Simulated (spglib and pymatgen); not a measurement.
Simulated powder pattern, Fe Kα, λ = 1.93735 Å (kinematic, ideal powder, no thermal factors, no anomalous dispersion; the 14 strongest lines at most, above 1 %, up to 2θ = 90°):

```json
[
 {"2θ (°)": "22.97", "I/Imax (%)": "12"},
 {"2θ (°)": "32.39", "I/Imax (%)": "17"},
 {"2θ (°)": "40.08", "I/Imax (%)": "28"},
 {"2θ (°)": "57.77", "I/Imax (%)": "96"},
 {"2θ (°)": "58.18", "I/Imax (%)": "100"},
 {"2θ (°)": "62.99", "I/Imax (%)": "4.4"},
 {"2θ (°)": "67.80", "I/Imax (%)": "2.0"},
 {"2θ (°)": "72.63", "I/Imax (%)": "5.3"},
 {"2θ (°)": "73.36", "I/Imax (%)": "1.0"},
 {"2θ (°)": "82.48", "I/Imax (%)": "2.7"},
 {"2θ (°)": "86.52", "I/Imax (%)": "34"}
]
```

Which structure gives this pattern?
A) Ga3Ni2, P-3m1 (No. 164), a = b = 4.0109 Å, c = 4.8649 Å, α = β = 90.00°, γ = 120.00°
B) Si2Ni, Fm-3m (No. 225), a = b = c = 5.3863 Å, α = β = γ = 90.00°
C) SiNi3, Pm-3m (No. 221), a = b = c = 3.4637 Å, α = β = γ = 90.00°
D) GaNi3, Pm-3m (No. 221), a = b = c = 3.5365 Å, α = β = γ = 90.00°

A, Ga3Ni2, P-3m1 (No. 164), a = b = 4.0109 Å, c = 4.8649 Å, α = β = 90.00°, γ = 120.00°

Other candidates: SiNi3, DFT-relaxed, Materials Project mp-828; Si2Ni, DFT-relaxed, Materials Project mp-2291; GaNi3, DFT-relaxed, Materials Project mp-815.

The structure is the DFT-relaxed one (GGA, GGA+U or r2SCAN) of Materials Project entry mp-11397. Analysis: spglib and pymatgen, 0.01 Å.
